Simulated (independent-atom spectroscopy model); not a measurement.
# Ca₃Ge₄Au₇: ion backscattering

Material: Ca₃Ge₄Au₇, density 10.621 g/cm³ (from a DFT-relaxed cell). Calculated for a thin film: kinematic factor at the mean atomic weight, Rutherford cross section in the laboratory frame with L'Ecuyer screening, area = atoms × cross section. Energy loss, isotope splitting and nuclear resonances are left out, resolution is ideal, and atoms about as light as the ion give no peak.

Conditions: 2.3 MeV ⁴He ions, scattering angle 160°.

| energy (keV) | assignment | relative intensity | kinematic factor | cross section (b/sr) |
| --- | --- | --- | --- | --- |
| 1559 | Ca | 2.7 | 0.6779 | 0.408 |
| 1857 | Ge | 9.4 | 0.8073 | 1.06 |
| 2126 | Au | 100.0 | 0.9242 | 6.40 |
